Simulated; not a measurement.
O: collinear spin orders tried at one geometry (relaxed with LDA), each a single point on a coarse k-mesh and not all checked for lower states; spin gives the starting moment in μB.

A:
```yaml
crystal:
  lattice:
    - [3.94142, 0.00000, 0.00000]
    - [0.00000, 3.18065, 0.00000]
    - [-1.37469, 0.00000, 4.87459]
  atoms:
    - { symbol: O, position: [0.88512, 0.00000, 0.05744], spin: 1.0 }
    - { symbol: O, position: [0.11488, 0.00000, 0.94256], spin: 1.0 }
    - { symbol: O, position: [0.38512, 0.50000, 0.55744], spin: -1.0 }
    - { symbol: O, position: [0.61488, 0.50000, 0.44256], spin: -1.0 }
```

B:
```yaml
crystal:
  lattice:
    - [1.59033, 0.91818, 3.48749]
    - [-1.59033, 0.91818, 3.48749]
    - [0.00000, -1.83635, 3.48749]
  atoms:
    - { symbol: O, position: [0.05744, 0.05744, 0.05744], spin: 1.0 }
    - { symbol: O, position: [0.94256, 0.94256, 0.94256], spin: 1.0 }
```

### Question
Put the candidates in order of energy, lowest first, for the unnamed program at the LDA level (PAW).

### Answer
A (0 meV/atom), B (37 meV/atom)

Largest site moments (Löwdin): A 0.95, B 1.00 μB.

Space group R-3m without the spins: the rhombohedral structure of β-O2, not the monoclinic one of α-O2. Symmetry was held in the LDA relaxation. The runs shown start from the moments given; the last run of the workflow is antiferromagnetic, chosen from 5 collinear starts compared on coarse meshes (ties went to the first, and starts can fall back to one state), not a proven ground state. Textbook magnetic order of α-O2, the phase stable at the lowest temperatures: antiferromagnetic. The substance is a gas or liquid at ambient conditions; this is one of its low-temperature solids. No Hubbard U is applied. A crystal of weakly bound units computed without a dispersion correction: the cell and the soft elastic constants depend strongly on that.

Potentials: the later of the program's two PAW sets.
